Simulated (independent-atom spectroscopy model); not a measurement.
**X-ray reflectivity of IrO₂ / InP**

Calculated: specular X-ray reflectivity by Parratt recursion with Névot-Croce roughness and Henke factors; no beam divergence or background; θ is the grazing angle of incidence, not 2θ. Photon energy 8047.8 eV; layers from the top.

```
layer  density (g/cm³)  thickness (nm)  roughness of its top (nm)
 IrO₂            11.07            5.27                       0.27
  InP             4.81       substrate                       0.12
```

```
θ (°)  log₁₀ R
  0.1    -0.02
 0.15    -0.03
  0.2    -0.04
 0.25    -0.06
  0.3    -0.13
 0.35    -0.30
  0.4    -0.45
 0.45    -0.61
  0.5    -0.77
 0.55    -0.96
  0.6    -1.15
 0.65    -1.37
  0.7    -1.62
 0.75    -1.89
  0.8    -2.21
 0.85    -2.58
  0.9    -2.97
 0.95    -3.19
    1    -3.11
 1.05    -2.94
  1.1    -2.83
 1.15    -2.76
  1.2    -2.74
 1.25    -2.75
  1.3    -2.80
 1.35    -2.87
  1.4    -2.98
 1.45    -3.11
  1.5    -3.28
 1.55    -3.49
  1.6    -3.76
 1.65    -4.10
  1.7    -4.46
 1.75    -4.57
  1.8    -4.35
 1.85    -4.12
  1.9    -3.95
 1.95    -3.85
    2    -3.79
 2.05    -3.77
  2.1    -3.79
 2.15    -3.83
  2.2    -3.91
 2.25    -4.01
  2.3    -4.15
 2.35    -4.34
  2.4    -4.58
 2.45    -4.92
  2.5    -5.41
 2.55    -5.87
```

The reflectivity stays below one half from 0.4° on. Away from its ends the grid shows 2 minima deeper than 0.02 in log₁₀ R, and log₁₀ R is -5.9 at 2.55°.
